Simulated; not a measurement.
TiSi (CsCl type, space group No. 221) at seven volumes, the unnamed program at the PBEsol level (PAW), scaled uniformly. One row is withheld.

```csv
V (Å³/atom),P (GPa)
13.275,15.79
13.712,9.71
14.150,4.46
14.588,0.00
15.025,?
15.463,-6.98
15.900,-9.83
```

Problem. Fit the shown pressures and predict the withheld one.

Solution. Third-order Birch–Murnaghan: P = (3/2)B₀(x^(7/2) − x^(5/2))[1 + (3/4)(B′ − 4)(x − 1)] with x = (V₀/V)^(2/3). Least squares on the six rows gives V₀ = 14.590 Å³/atom, B₀ = 136.8 GPa, B′ = 4.24. At V = 15.025, x = 0.9806 and P = -3.78 GPa. The run itself gave -3.73 GPa.

Space group Pm-3m (CsCl type). A made-up cell: these elements were put on the sites of a structure type; neither database checked (COD, Materials Project) lists it. COD files the formula under space group No. 25. The PBEsol relaxation kept the symmetry of its start. At this level the phase is mechanically unstable, so it can't be the stable phase; only the symmetry holds it in place. No spin polarisation was allowed.

Potentials: the earlier of the program's two PAW sets. The files were generated under PBE; for other functionals the program regenerates the frozen cores, and for LDA and PBEsol the local potential too.
